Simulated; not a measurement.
Al₄W (space group Cm)

```xyz
15
Lattice="2.6215 -8.8428 0.0000 2.6215 8.8428 0.0000 -0.8979 0.0000 5.1241" Properties=species:S:1:pos:R:3 pbc="T T T"
Al     0.3043     0.0000     2.6280
Al     2.5071     0.0000     0.7793
Al     2.8298     1.3628     3.5295
Al     2.8298    -1.3628     3.5295
Al     4.0795     2.0921     1.1096
Al     4.0795    -2.0921     1.1096
Al     0.2166     2.1921     4.1346
Al     0.2166    -2.1921     4.1346
Al     3.0796     4.1520     2.9758
Al     3.0796    -4.1520     2.9758
Al     2.6787    -4.4165     0.3644
Al     2.6787     4.4165     0.3644
W      4.3059     0.0000     5.0917
W      1.4303     2.4168     1.6895
W      1.4303    -2.4168     1.6895
```

E(V) scan at fixed shape, V₀ the volume above. The atoms relax within the cell's symmetry.

Level of theory: PBEsol (plane waves to 420 eV, PAW, scalar-relativistic). k mesh 8×8×8 (Γ-centred), Fermi-Dirac smearing 0.05 eV. Stress and pressure are positive under compression. Al4W is run without spin polarisation. Al4W was relaxed with its symmetry unable to fall. Spin-orbit coupling is left out, though W is heavy. This structure of Al4W comes from the Materials Project and wasn't matched to a measured cell, so whether it has been observed is unchecked.

At one point of the scan the stress tensor (GPa) is:

```
   -2.9      0.0     -0.2
    0.0     -2.8      0.0
   -0.2      0.0     -2.8
```

Task: Which point is it?
A) V/V₀ = 1.024
B) V/V₀ = 1.036
C) V/V₀ = 1.012
D) V/V₀ = 1.048

Result: A, V/V₀ = 1.024

(Under strain, the slope of the energy per volume gives the stress and its curvature an elastic modulus.)
